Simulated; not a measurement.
Sn:
```
Sn
1.0
   -4.03380     4.03380     4.03380
    4.03380    -4.03380     4.03380
    4.03380     4.03380    -4.03380
Sn
6
Direct
  0.50000   0.75000   0.25000
  0.25000   0.50000   0.75000
  0.75000   0.50000   0.25000
  0.50000   0.25000   0.75000
  0.25000   0.75000   0.50000
  0.75000   0.25000   0.50000
```

This is the PBEsol-relaxed structure.

All from DFT-PBEsol with PAW potentials, unless another level is named. Predict the Poisson's ratio.

0.32.

What about the elastic constants (relaxed ions, GPa)?

C11 = 52.2, C12 = 21.4, C44 = 11.6.

Space group Im-3m. The start of the workflow was typed in or built on a structure type; the Crystallography Open Database copy checked does not list it. It is not the phase usual at ambient conditions (space group No. 141). Symmetry was held in the PBEsol relaxation; its stability against distortions is not shown here. The volume moved by 32 % from the start of the relaxation. As this level gives no gap, shear constants depend on the k-mesh and smearing (Fermi–Dirac, 0.1 eV here). Spin–orbit coupling is left out wherever it is not named.

Potentials: the earlier of the program's two PAW sets. The files were generated under PBE; for other functionals the program regenerates the frozen cores, and for LDA and PBEsol the local potential too.
